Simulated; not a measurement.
An input (plane waves, PAW) for AcSe (NiAs-type structure) that has something wrong with it:

```yaml
crystal:
  lattice:
    - [4.294067611219, 0.0, 0.0]
    - [-2.147033805609, 3.718771636884, 0.0]
    - [0.0, 0.0, 8.0893344827]
  atoms:
    - { symbol: Xx, position: [0.0, 0.0, 0.0] }
    - { symbol: Ac, position: [0.0, 0.0, 0.5] }
    - { symbol: Se, position: [0.3333333333333, 0.6666666666667, 0.25] }
    - { symbol: Se, position: [0.6666666666667, 0.3333333333333, 0.75] }
basis:
  ecutwfc: 600
  ecutrho_ratio: 5
kpoints:
  mp_grid: { grid: [10, 10, 4] }
hamiltonian:
  xc: pbe
scf:
  occupations: { method: gaussian, width: 0.05 }
  max_iter: 80
output:
  forces: true
  stress: true
```

Launched as:
```sh
dft run input.yaml --threads 2 --pin off --max-ram 3072MiB --backend cpu --events-out ev --progress --plain --runs-dir out
```

**Question.** What is wrong with it?

**Answer.** An unknown element. Against the sound input: crystal.atoms[0].symbol: "Ac" → "Xx" (the cap on iterations is only a precaution).

What the program printed:

```
Error: YAML parse error: error: line 7 column 17: `Xx` is not an element symbol (H … Og, case-exact)
```

The input was refused before any iteration. It ran for 0.01 s on 2 threads of Arm Neoverse V2, with other jobs on the host, peak memory 0.07 GiB. The run before the change (PBE, 600 eV, 10×10×4 mesh) gave:

```tsv
run	P (GPa)	gap on the mesh (eV)	cell moment (μB)	largest force component (eV/Å)
sound	0.0	metal	–	0.000
```

This is a trial structure made by placing the elements on a prototype's sites, so it needn't be the stable form.
